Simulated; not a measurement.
# Property card for two-dimensional HfAs4Si2

HfAs4Si2:
```
CELL_PARAMETERS angstrom
      3.74729     0.00000     0.00000
     -1.87364     3.24525     0.00000
      0.00000     0.00000    46.00000
ATOMIC_POSITIONS crystal
  As 0.33333 0.66667 0.39392
  Si 0.66667 0.33333 0.41631
  As 0.66667 0.33333 0.46639
  Hf 0.00000 0.00000 0.50000
  As 0.33333 0.66667 0.53361
  Si 0.33333 0.66667 0.58369
  As 0.66667 0.33333 0.60608
```
The layer is periodic in x and y and isolated along z.

Method: r²SCAN+D4 in a plane-wave PAW code. Lattice and atoms are relaxed at this level; other levels are named.

**Structure**

```
Property                                     Value
-------------------------------------  -----------
In-plane lattice                       a = 3.747 Å
Distance between the outermost nuclei       9.76 Å
```

**Electronic structure**

```
Property                        Result
----------------------------  --------
Electronic character          metallic
Work function                  4.64 eV
Gap with spin–orbit coupling      none
```

**Charges**

```
Quantity                                        Result
-------------  ---------------------------------------
Bader charges  As -1.35 to -0.78, Si +1.24, Hf +1.79 e
```

Space group P-3m1 (MA2Z4 (octahedral core, outer Z over the far inner Z)-type). The layer was typed in or built on a layer type; whether it exists free-standing was not checked. The cell was relaxed with r²SCAN+D4 under the symmetry of its start; its stability against distortions is not shown here. The run is not spin-polarised. Scalar-relativistic: spin–orbit coupling is off unless named, which matters more the heavier the elements.

Potentials: the later of the program's two PAW sets.
